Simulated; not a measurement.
This cell was written in a non-standard basis with a shifted origin.

```
CELL_PARAMETERS angstrom
      5.65296     0.00000     0.00000
      2.82648     2.82648     5.65296
     -5.65296    -5.65296    -5.65296
ATOMIC_POSITIONS crystal
  Zn 0.39391 0.30486 0.74956
  Zn 0.89391 0.30486 0.24956
  Zn 0.39391 0.30486 0.49956
  Zn 0.89391 0.30486 0.99956
```

Task: Determine the space group and list the independent atoms.

Result: Cubic, point group m-3m, Pearson symbol cF8, diamond structure; the primitive cell holds 2 atoms. Sites, in one of the equivalent choices of origin:

Space group Fd-3m, origin choice 1 (No. 227); a = b = c = 5.6530 Å, α = β = γ = 90.00°

```csv
atom,site,symmetry,x,y,z
Zn,8a,-43m,0.0000,0.0000,0.0000
```

Relaxed structure: PBEsol, not spin-polarised, no dispersion term. These elements were put into this structure type; it need not be a real phase. Worked out with spglib and pymatgen to 0.01 Å.
